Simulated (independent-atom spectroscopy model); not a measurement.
Line intensities are computed for a thin foil, without absorption or detector efficiency. Only a fixed set of main lines is modelled (Kα, Kβ; from Sc Lℓ, Lη, Lα, Lβ1-4,6,15, Lγ1-3; from Gd Mα and Mβ, which are rough), and Siegbahn partners within 80 eV are merged at their weighted mean. Lines under 0.5 % are left out. Conditions: 300 keV beam, spectrum up to 20 keV.

Task: Every element of the compound shows at least one peak. Which elements are present, and in what ratio?

```tsv
energy (keV)	relative intensity
1.709	62.5
1.766	19.6
2.307	100.0
2.464	6.2
3.954	1.3
4.465	33.8
4.827	15.1
4.897	6.0
5.157	5.3
5.531	2.4
5.804	1.4
7.173	1.7
8.140	36.4
9.213	2.9
9.343	15.4
9.488	3.7
9.651	6.4
10.895	2.8
11.251	1.7
```

In this model the signal per atom, relative to the largest, is 1.00 for the peak at 1.709, 0.534 for the peak at 2.307, 0.542 for the peak at 4.465.

Result: BaTaS₃. Assignments: 1.709 Ta Mα1,2, 1.766 Ta Mβ, 2.307 S Kα1,2, 2.464 S Kβ1,3, 3.954 Ba Lℓ, 4.465 Ba Lα1,2, 4.827 Ba Lβ1, 4.897 Ba Lβ3,4, 5.157 Ba Lβ2,15, 5.531 Ba Lγ1, 5.804 Ba Lγ2,3, 7.173 Ta Lℓ, 8.140 Ta Lα1,2, 9.213 Ta Lβ4, 9.343 Ta Lβ1, 9.488 Ta Lβ3, 9.651 Ta Lβ2,15, 10.895 Ta Lγ1, 11.251 Ta Lγ2,3. Intensity over signal per atom gives Ta 62.5/1.00 ≈ 62, S 100.0/0.534 ≈ 190, Ba 33.8/0.542 ≈ 62, in the ratio 1 : 3 : 1.
